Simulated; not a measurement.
TeO2, in the lowest of the structures calculated here: P4₁2₁2 (No. 92), tP12; a = 4.8369 Å, b = 4.8369 Å, c = 7.4692 Å, α = 90.00°, β = 90.00°, γ = 90.00°; Te 4a (0.479, 0.479, 0.000); O 8b (0.358, 0.250, 0.193). Computed with PBEsol (plane waves to 420 eV, PAW, scalar-relativistic). Element references, the lowest calculated here: Te (P3₁21), O (C2/m, ferromagnetic, forced by one molecule a cell; α-O2 is antiferromagnetic); gases are represented by their molecular solids.

Total energies (eV/atom, σ → 0; comparable only within this code, potentials and settings):

```
phase          E (eV/atom)
-------------  -----------
TeO2 (P4₁2₁2)    -2673.754
Te (P3₁21)       -6901.513
O (C2/m)          -558.291
```

### Question
What is the formation energy of this P4₁2₁2 form of TeO2 from the elements?

### Answer
E_f = -2673.754 − [1 × (-6901.513) + 2 × (-558.291)] / 3 = -1.06 eV/atom (-3.2 eV per formula unit).

Static energies, no anion corrections, no zero-point energy. Values are rounded to 0.01 eV/atom. Spin-orbit coupling is missing from these energies, which matters for elements this heavy. The compounds carry no spin polarisation.
